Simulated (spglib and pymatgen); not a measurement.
```cif
data_S4Sn4
_chemical_formula_sum 'Sn4 S4'
_space_group_name_H-M_alt 'Fm-3m'
_space_group_IT_number 225
_space_group_name_Hall '-F 4 2 3'
_cell_length_a 5.81061
_cell_length_b 5.81061
_cell_length_c 5.81061
_cell_angle_alpha 90.000
_cell_angle_beta 90.000
_cell_angle_gamma 90.000
loop_
_atom_site_label
_atom_site_type_symbol
_atom_site_symmetry_multiplicity
_atom_site_Wyckoff_symbol
_atom_site_fract_x
_atom_site_fract_y
_atom_site_fract_z
_atom_site_occupancy
Sn1 Sn 4 b 0.50000 0.50000 0.50000 1
S1 S 4 a 0.00000 0.00000 0.00000 1
```

Task: How many optical modes are there at Γ, of which symmetry, and which show in IR and Raman spectra?

Result: Point group m-3m, 2 atoms in the primitive cell, 6 modes. Γ = 2T1u. Acoustic: T1u. IR active: T1u. Raman active: none. Silent: none. (Labels as in phonopy's character tables, standard setting.)

Structure: Materials Project mp-1876, relaxed with DFT. (spglib and pymatgen; tolerance 0.01 Å.)
